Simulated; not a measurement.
IrO₂ (rutile)

```yaml
crystal:
  lattice:
    - [4.52926, 0.00000, 0.00000]
    - [0.00000, 4.52926, 0.00000]
    - [0.00000, 0.00000, 6.35961]
  atoms:
    - { symbol: Ir, position: [0.00000, 0.00000, 0.00000] }
    - { symbol: Ir, position: [0.00000, 0.00000, 0.50000] }
    - { symbol: Ir, position: [0.50000, 0.50000, 0.25000] }
    - { symbol: Ir, position: [0.50000, 0.50000, 0.75000] }
    - { symbol: O, position: [0.30843, 0.30843, 0.00000] }
    - { symbol: O, position: [0.30843, 0.30843, 0.50000] }
    - { symbol: O, position: [0.80843, 0.19157, 0.25000] }
    - { symbol: O, position: [0.80843, 0.19157, 0.75000] }
    - { symbol: O, position: [0.19157, 0.80843, 0.25000] }
    - { symbol: O, position: [0.19157, 0.80843, 0.75000] }
    - { symbol: O, position: [0.69157, 0.69157, 0.00000] }
    - { symbol: O, position: [0.69157, 0.69157, 0.50000] }
```

The atoms are displaced by Q × the pattern below (from a DFPT mode at Z = (0.0, 0.0, 0.5), largest move 1; Q in Å), at fixed cell. It is one choice among 2 degenerate patterns. (q is in reciprocal vectors of the primitive cell; the cell shown is doubled to hold the pattern.)

| atom | x | y | z |
|---|---|---|---|
| O5 | 0.707 | -0.707 | 0.000 |
| O6 | -0.707 | 0.707 | 0.000 |
| O7 | -0.141 | -0.141 | 0.000 |
| O8 | 0.141 | 0.141 | 0.000 |
| O9 | 0.141 | 0.141 | 0.000 |
| O10 | -0.141 | -0.141 | 0.000 |
| O11 | -0.707 | 0.707 | 0.000 |
| O12 | 0.707 | -0.707 | 0.000 |

Atoms not listed stay in place.

Computed with PBE (plane waves to 420 eV, PAW, scalar-relativistic). k mesh 10×10×8 (Γ-centred), Fermi-Dirac smearing 0.05 eV. With partly filled bands, energies and forces of such displacements shift with the k mesh and the smearing. IrO2 is run without spin polarisation and with no Hubbard U. IrO2 was relaxed with its symmetry unable to fall. Spin-orbit coupling is left out, though Ir is heavy.

| Q (Å) | −dE/dQ from forces (eV/Å) |
|---|---|
| -0.100 | 2.940 |
| -0.083 | 2.454 |
| -0.067 | 1.967 |
| -0.050 | 1.477 |
| -0.033 | 0.985 |
| -0.017 | 0.493 |
| 0.000 | 0.000 |
| 0.017 | -0.493 |
| 0.033 | -0.985 |
| 0.050 | -1.477 |
| 0.067 | -1.967 |
| 0.083 | -2.454 |
| 0.100 | -2.940 |

**Question.** What harmonic wavenumber does the curvature at Q = 0 give?

**Answer.** 348 cm⁻¹. E″ = 29.58 eV/Å², M = Σ mᵢ|uᵢ|² = 66.6 u, ν̃ = 521.5·√(|E″|/M).

(A displaced cell: forces are minus the slopes of the energy, force constants its curvatures, and phonons follow from these.)
